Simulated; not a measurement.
Consider the following.

Co:
```
CELL_PARAMETERS angstrom
      2.47268     0.00000     0.00000
     -1.23634     2.14141     0.00000
      0.00000     0.00000     8.07332
ATOMIC_POSITIONS crystal
  Co 0.00000 0.00000 0.00000
  Co 0.00000 0.00000 0.50000
  Co 0.33333 0.66667 0.25000
  Co 0.66667 0.33333 0.75000
```
The run is spin-polarised.

This is the r²SCAN-relaxed structure.

Task: All from DFT-r²SCAN with PAW potentials, unless another level is named. Give the magnetic order.

Result: ferromagnetic.

Space group P6_3/mmc (dhcp (α-La type)). The first step of the workflow began from a Materials Project structure, measured or hypothetical. Its sites differ from those of the usual phase in this space group: another stacking or structure type. Symmetry was held in the r²SCAN relaxation; whether a distortion lowers the energy is not shown. Spin order of the final state: ferromagnetic, chosen from 5 collinear starts compared on coarse meshes (ties went to the first, and starts can fall back to one state), not a proven ground state. Other orbital occupations within this spin state were not tried. For itinerant 3d metals, meta-GGAs of the SCAN family and hybrids are commonly reported to give too large moments.

Potentials: the later of the program's two PAW sets.
